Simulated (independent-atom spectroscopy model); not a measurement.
X-ray reflectivity of MgO / CaF₂ / Al₂O₃ / SrTiO₃

Calculated: specular X-ray reflectivity by Parratt recursion with Névot-Croce roughness and Henke factors; no beam divergence or background; θ is the grazing angle of incidence, not 2θ. Photon energy 10000 eV; layers from the top.

```
 layer  density (g/cm³)  thickness (nm)  roughness of its top (nm)
   MgO             3.41               4                       0.33
  CaF₂             2.71            16.3                       0.64
 Al₂O₃             3.73            5.65                       0.56
SrTiO₃             5.12       substrate                       0.96
```

(θ (°), log₁₀ R): (0.080, 0.00), (0.110, -0.01), (0.140, -0.01), (0.170, -0.02), (0.200, -0.07), (0.230, -0.26), (0.260, -0.52), (0.290, -2.04), (0.320, -1.67), (0.350, -1.62), (0.380, -1.87), (0.410, -2.03), (0.440, -2.10), (0.470, -2.34), (0.500, -2.70), (0.530, -2.62), (0.560, -2.47), (0.590, -2.57), (0.620, -2.98), (0.650, -3.56), (0.680, -3.23), (0.710, -3.04), (0.740, -3.15), (0.770, -3.56), (0.800, -4.04), (0.830, -3.82), (0.860, -3.66), (0.890, -3.72), (0.920, -3.92), (0.950, -4.11), (0.980, -4.20), (1.010, -4.17), (1.040, -4.07), (1.070, -4.03), (1.100, -4.11), (1.130, -4.32), (1.160, -4.48), (1.190, -4.35), (1.220, -4.22), (1.250, -4.24), (1.280, -4.42), (1.310, -4.65), (1.340, -4.69), (1.370, -4.57), (1.400, -4.54), (1.430, -4.62), (1.460, -4.80), (1.490, -4.97), (1.520, -4.99), (1.550, -4.93)

The reflectivity stays below one half from 0.26° on. Away from its ends the grid shows 8 minima deeper than 0.02 in log₁₀ R, and log₁₀ R is -4.9 at 1.55°.
